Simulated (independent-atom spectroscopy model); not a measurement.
# LaB₂Rh₂C: calculated X-ray and electron spectroscopy data

Density 7.956 g/cm³ (from a DFT-relaxed cell); formula mass 378 g/mol; mass fractions La 36.7 %, B 5.7 %, Rh 54.4 %, C 3.2 %.

**Photon attenuation.** Mixture-rule values, computed from tabulated elemental coefficients (Elam et al. 2002): photoabsorption, coherent and incoherent scattering.

```
hν (keV)  μ/ρ (cm²/g)  half-value layer (mm)  photo (%)  coherent (%)  incoherent (%)
    2.54        882.1               0.000988       99.3           0.7             0.0
   8.048        230.3                0.00378       98.7           1.3             0.0
    13.4        59.26                 0.0147       96.8           3.0             0.1
      30        22.00                 0.0396       96.6           2.9             0.5
    34.5        15.19                 0.0574       95.9           3.4             0.7
      40        17.88                 0.0487       97.0           2.3             0.6
   122.1       0.9508                  0.916       81.5           6.7            11.8
     150       0.5814                   1.50       73.8           7.6            18.6
     300       0.1618                   5.39       37.2           7.5            55.3
     511      0.09267                   9.40       16.0           4.7            79.4
```

**Electron-excited X-ray lines.** Simulated for a thin foil from relativistic binary-encounter-Bethe cross sections with tabulated yields, Coster-Kronig feeding and branching; no absorption or detector response. Only a fixed set of main lines is modelled (Kα, Kβ; from Sc Lℓ, Lη, Lα, Lβ1-4,6,15, Lγ1-3; from Gd Mα and Mβ, which are rough), and Siegbahn partners within 80 eV are merged at their weighted mean. Lines under 0.5 % are left out.

Conditions: 300 keV beam, spectrum up to 20 keV.

| energy (keV) | assignment | relative intensity |
| --- | --- | --- |
| 0.183 | B Kα1,2 | 27.3 |
| 0.277 | C Kα1,2 | 17.7 |
| 2.377 | Rh Lℓ | 3.7 |
| 2.519 | Rh Lη | 1.1 |
| 2.696 | Rh Lα1,2 | 100.0 |
| 2.834 | Rh Lβ1 | 36.4 |
| 2.906 | Rh Lβ3,4 | 8.5 |
| 2.923 | Rh Lβ6 | 0.69 |
| 3.001 | Rh Lβ2,15 | 6.7 |
| 3.144 | Rh Lγ1 | 2.5 |
| 3.364 | Rh Lγ2,3 | 1.5 |
| 4.121 | La Lℓ | 1.7 |
| 4.529 | La Lη | 0.55 |
| 4.649 | La Lα1,2 | 44.7 |
| 5.042 | La Lβ1 | 19.9 |
| 5.062 | La Lβ4 | 3.0 |
| 5.143 | La Lβ3 | 4.7 |
| 5.384 | La Lβ2,15 | 7.3 |
| 5.792 | La Lγ1 | 3.3 |
| 6.069 | La Lγ2,3 | 1.8 |

**Electron mean free paths.** Computed with TPP-2M (inelastic) and free-atom Dirac partial waves (elastic, transport); the effective attenuation length for overlayers is L = λ(1 − 0.738 ω) with albedo ω = λ/(λ + λ_tr). The TPP-2M gap parameter is set to 0, which shortens the paths if the solid is an insulator. Both formulas are extrapolated above 2 keV.

TPP-2M valence count per formula unit: 37; free-electron plasmon energy 25.4 eV.

| energy (eV) | inelastic λ (nm) | elastic (nm) | transport (nm) | albedo | attenuation length (nm) |
| --- | --- | --- | --- | --- | --- |
| 100 | 0.465 | 0.205 | 0.721 | 0.392 | 0.331 |
| 300 | 0.742 | 0.394 | 1.42 | 0.343 | 0.554 |
| 500 | 1.03 | 0.521 | 2.17 | 0.322 | 0.784 |
| 1200 | 1.94 | 0.846 | 5.61 | 0.257 | 1.57 |
| 5000 | 6.04 | 1.98 | 38.2 | 0.137 | 5.43 |
| 7220 | 8.20 | 2.52 | 66.2 | 0.110 | 7.53 |
| 7390 | 8.36 | 2.55 | 68.6 | 0.109 | 7.69 |
| 10000 | 10.8 | 3.11 | 108 | 0.091 | 10.1 |
